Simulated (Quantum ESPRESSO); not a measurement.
# Ba$_{2}$CaMoO$_{6}$ (changed cell): field gradients at the nuclei

```
CELL_PARAMETERS angstrom
      0.00000     4.29282     4.16531
      4.29282     0.00000     4.16531
      4.29282     4.29282     0.00000
ATOMIC_POSITIONS crystal
  Ba 0.75000 0.75000 0.75000
  Ba 0.25000 0.25000 0.25000
  Ca 0.00000 0.00000 0.00000
  Mo 0.50000 0.50000 0.50000
  O  0.72994 0.72994 0.27006
  O  0.27006 0.27006 0.72994
  O  0.27282 0.72718 0.72718
  O  0.72718 0.27282 0.27282
  O  0.72718 0.27282 0.72718
  O  0.27282 0.72718 0.27282
```
The cell was made here from a computed Materials Project entry: strained by -2 % along the cube axis and by +1 % across it, atoms relaxed (PBE without dispersion, pw.x of a modified build of Quantum ESPRESSO, symmetry kept). The parent is Ba2CaMoO6 in Fm-3m; whether this form has been observed was not checked. Stability against distortions was not tested. The run has no spin polarisation.

Principal values are ordered |Vxx| ≤ |Vyy| ≤ |Vzz|, η = (Vxx − Vyy)/Vzz, and C_Q = eQVzz/h is given by its size. Cores are frozen. Against all-electron runs on small test molecules, this scheme's |Vzz| missed by +6 % on Mo, −2 to +6 % on O. Ca had no test against all-electron runs. The structure is static (0 K, no zero-point motion).

Quadrupole moments taken as inputs (sizes, barn, from the tables of PySCF and pymatgen): ¹³⁷Ba 0.245, ⁴³Ca 0.0408, ⁹⁵Mo 0.022, ¹⁷O 0.0256.

**Question.** What do the calculations give at each independent site (field gradients by the PAW reconstruction of the field gradient on a scalar-relativistic PBE ground state (Quantum ESPRESSO, JTH datasets), 22.5 Ha, k-mesh 5×5×5 through Γ)?

**Answer.** 
```tsv
site	site symmetry	Vzz (10²¹ V/m²)	η_Q	∣C_Q∣ (MHz)
Ba (atoms 1, 2)	-4m2	under 0.2	–	under 1.2 (¹³⁷Ba)
Ca (atom 3)	4/mmm	-2.30	0.00	2.27 (⁴³Ca)
Mo (atom 4)	4/mmm	-5.31	0.00	2.83 (⁹⁵Mo)
O1 (atoms 5, 6)	4mm	-1.26	0.00	0.78 (¹⁷O)
O2 (atoms 7, 8, 9, 10)	m2m	0.51	0.88	0.31 (¹⁷O)
```
